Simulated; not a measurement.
A: Cs2ZrF6 (space group P-3m1), a = b = 6.353 Å, c = 4.997 Å, α = β = 90.00°, γ = 120.00°
B: Ni₂Si (Co2Si type, space group Pnma), a = 4.916 Å, b = 3.698 Å, c = 7.008 Å, α = β = γ = 90.00°
C: HfSi$_{2}$ (C49 type, space group Cmcm), a = 3.6503 Å, b = 14.3497 Å, c = 3.6352 Å, α = β = γ = 90.00°
D: ZnInGaO₄ (InGaZnO4 type, space group R3m), a = 3.3148 Å, b = 3.3148 Å, c = 25.7511 Å, α = 90.00°, β = 90.00°, γ = 120.00°

Scan: energy against volume (even scaling of the relaxed cell, symmetry kept). All come from one method, each on a k mesh of its own. All were relaxed with their symmetry unable to fall. Cs2ZrF6 is run without spin polarisation. HfSi2 is run without spin polarisation. Ni2Si is run without spin polarisation. Relaxed HfSi2 has the space group of a phase filed in the COD or a table of measured cells, and wasn't matched to it further. Relaxed Ni2Si has the space group of a phase filed in the COD or a table of measured cells, and wasn't matched to it further. Spin-orbit coupling is left out.

Task: Order them by bulk modulus at fixed cell shape (fitted) (lowest first) at the level PBEsol (plane waves to 420 eV, PAW, scalar-relativistic).

Result: A (22.7 GPa), C (142 GPa), D (171 GPa), B (221 GPa)

(A scan under strain: stresses follow from slopes of the energy per volume, elastic moduli from its curvatures.)
